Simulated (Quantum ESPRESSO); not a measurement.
```
K2Cl6Te
1.0
    0.00000     5.02265     5.17485
    5.02265     0.00000     5.17485
    5.02265     5.02265     0.00000
K Te Cl
2 1 6
Direct
  0.75000   0.75000   0.75000
  0.25000   0.25000   0.25000
  0.00000   0.00000   0.00000
  0.24766   0.24766   0.75234
  0.75234   0.75234   0.24766
  0.74595   0.25405   0.25405
  0.25405   0.74595   0.74595
  0.25405   0.74595   0.25405
  0.74595   0.25405   0.74595
```
The cell was made here from a computed Materials Project entry: strained by +2 % along the cube axis and by -1 % across it, atoms relaxed (PBE without dispersion, pw.x of a modified build of Quantum ESPRESSO, symmetry kept). The parent is K2TeCl6 in Fm-3m; whether this form has been observed was not checked. Stability against distortions was not tested.

A lattice sum over point charges, one formal value an element (K +1, Te +4, Cl -1), with no Sternheimer factor, costs far less than a self-consistent run. Taken along the main axis of each site's self-consistent tensor, it gives:

```csv
site,"V along that axis, point charges (a.u.)"
Te (atom 3),0.001
"Cl1 (atoms 4, 5)",0.046
"Cl2 (atoms 6, 7, 8, 9)",0.048
```

**Question.** How do the values of PBE PAW (JTH datasets; density from pw.x of Quantum ESPRESSO, gradients reconstructed from it by a script) compare?

**Answer.** 
| site | Vzz, PAW (a.u.) | PAW over point charges |
|---|---|---|
| Te | 0.142 | – |
| Cl1 | 1.597 | 35 |
| Cl2 | 1.623 | 34 |
  Cores are frozen. Against all-electron runs on small test molecules, this scheme's |Vzz| missed by −3 to −9 % on Cl. Te had no test against all-electron runs. Spin–orbit coupling is left out, a limit on Te.
